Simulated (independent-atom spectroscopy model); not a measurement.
X-ray reflectivity of CeO₂ / SiC

Simulated: specular X-ray reflectivity by Parratt recursion with Névot-Croce roughness and Henke factors; no beam divergence or background; θ is the grazing angle of incidence, not 2θ. Photon energy 8047.8 eV; layers from the top.

```csv
layer,density (g/cm³),thickness (nm),roughness of its top (nm)
CeO₂,6.14,4.9,0.51
SiC,3.21,substrate,0.16
```

| θ (°) | log₁₀ R |
| --- | --- |
| 0.1 | -0.04 |
| 0.15 | -0.06 |
| 0.2 | -0.10 |
| 0.25 | -0.17 |
| 0.3 | -0.66 |
| 0.35 | -0.91 |
| 0.4 | -1.11 |
| 0.45 | -1.30 |
| 0.5 | -1.48 |
| 0.55 | -1.67 |
| 0.6 | -1.86 |
| 0.65 | -2.06 |
| 0.7 | -2.28 |
| 0.75 | -2.51 |
| 0.8 | -2.77 |
| 0.85 | -3.06 |
| 0.9 | -3.38 |
| 0.95 | -3.67 |
| 1 | -3.85 |
| 1.05 | -3.84 |
| 1.1 | -3.75 |
| 1.15 | -3.67 |
| 1.2 | -3.62 |
| 1.25 | -3.60 |
| 1.3 | -3.61 |
| 1.35 | -3.65 |
| 1.4 | -3.71 |
| 1.45 | -3.80 |
| 1.5 | -3.92 |
| 1.55 | -4.06 |
| 1.6 | -4.23 |
| 1.65 | -4.44 |
| 1.7 | -4.71 |
| 1.75 | -5.08 |
| 1.8 | -5.61 |
| 1.85 | -6.53 |
| 1.9 | -6.11 |
| 1.95 | -5.56 |
| 2 | -5.27 |
| 2.05 | -5.11 |

The reflectivity stays below one half from 0.3° on. Away from its ends the grid shows 2 minima deeper than 0.02 in log₁₀ R, and log₁₀ R is -5.1 at 2.05°.
